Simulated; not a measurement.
Each is relaxed and computed with an electronic-structure code at the LDA level (PAW). Which is the only metal?
A) Si2W, Cmcm (Si on 4c, Si on 4c, W on 4c)
B) CsNaTiO3, Cmcm (Pearson symbol oS24)
C) WSe2, P6_3/mmc (W on 2c, Se on 4f)
D) SiO2, P3_121 (O on 6c, Si on 3a)

A, Si2W, Cmcm (Si on 4c, Si on 4c, W on 4c). Si2W: metal; SiO2: gap 5.83 eV (indirect); CsNaTiO3: gap 3.41 eV (indirect); WSe2: gap 0.86 eV (indirect). Constructed cells (a structure type filled with these elements, in neither database checked): Si2W, Cmcm (Si on 4c, Si on 4c, W on 4c). Not the usual ambient phase: Si2W, Cmcm (Si on 4c, Si on 4c, W on 4c). Standing as an ambient phase not checked: CsNaTiO3, Cmcm (Pearson symbol oS24). Weakly bound layers, chains or molecules computed without a dispersion correction, so cells and soft constants are ill determined: WSe2, P6_3/mmc (W on 2c, Se on 4f). All cells were relaxed under the symmetry of their starts (and spin orders); stability against distortions was not tested throughout. Rows with no word on spin ran without spin polarisation. Spin–orbit coupling is left out wherever it is not named.

Potentials: the later of the program's two PAW sets.
